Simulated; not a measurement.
A distorted cell of hypothetical PbTe (zinc blende):

```
PbTe
1.0
    0.00000     3.64262     3.56976
    3.64262     0.00000     3.56976
    3.64262     3.64262     0.00000
Te Pb
1 1
Direct
  0.75000   0.75000   0.75000
  0.00000   0.00000   0.00000
```

The numbers are results of PBE (plane waves to 420 eV, PAW, scalar-relativistic), not measurements. k mesh 8×8×8 (Γ-centred), Fermi-Dirac smearing 0.05 eV. The energy includes the smearing's −TS. Compression counts positive. PbTe was placed on the zincblende prototype; in this space group it isn't among the measured cells at hand, so it is a hypothetical phase, unless it forms under other conditions; the measured ambient cells at hand have space group No. 225. PbTe was relaxed with its symmetry unable to fall. Spin-orbit coupling is left out, though Pb and Te are heavy.

What is the stress tensor (GPa)?


```
   1.07     0.00     0.00
   0.00     1.07     0.00
   0.00     0.00     1.09
```
The pressure, a third of the trace, is 1.08 GPa.

It is the relaxed cell deformed to V/V₀ = 0.960, (c/a)/(c/a)₀ = 0.980, c along z, fractional positions held. What is its energy relative to the relaxed cell?

6.5 meV/atom.

(Under strain, the slope of the energy per volume gives the stress and its curvature an elastic modulus.)
